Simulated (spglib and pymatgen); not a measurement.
Simulated powder pattern, Cu Kα, λ = 1.54184 Å (kinematic, ideal powder, no thermal factors, no anomalous dispersion; the 14 strongest lines at most, above 1 %, up to 2θ = 90°):

| 2θ (°) | I/Imax (%) |
|---|---|
| 27.58 | 13 |
| 27.88 | 81 |
| 28.05 | 29 |
| 28.43 | 79 |
| 28.61 | 11 |
| 29.02 | 44 |
| 29.24 | 19 |
| 31.56 | 13 |
| 46.23 | 29 |
| 46.89 | 100 |
| 49.04 | 22 |
| 53.95 | 12 |
| 55.75 | 67 |
| 87.11 | 16 |

Q: Pick the candidate that matches the pattern.
(A) ZnS, P3m1 (No. 156), a = b = 3.8069 Å, c = 49.8389 Å, α = β = 90.00°, γ = 120.00°
(B) ZnS, P3m1 (No. 156), a = b = 3.8073 Å, c = 49.8454 Å, α = β = 90.00°, γ = 120.00°
(C) ZnS, P3m1 (No. 156), a = b = 3.8079 Å, c = 49.8181 Å, α = β = 90.00°, γ = 120.00°
(D) ZnS, R3m, hexagonal axes (No. 160), a = b = 3.8756 Å, c = 169.5136 Å, α = β = 90.00°, γ = 120.00°

A: D, ZnS, R3m, hexagonal axes (No. 160), a = b = 3.8756 Å, c = 169.5136 Å, α = β = 90.00°, γ = 120.00°

Other candidates: ZnS, DFT-relaxed, Materials Project mp-555779; ZnS, DFT-relaxed, Materials Project mp-556775; ZnS, DFT-relaxed, Materials Project mp-556950.

The structure is the DFT-relaxed one (GGA, GGA+U or r2SCAN) of Materials Project entry mp-1202959. (spglib and pymatgen; tolerance 0.01 Å.)
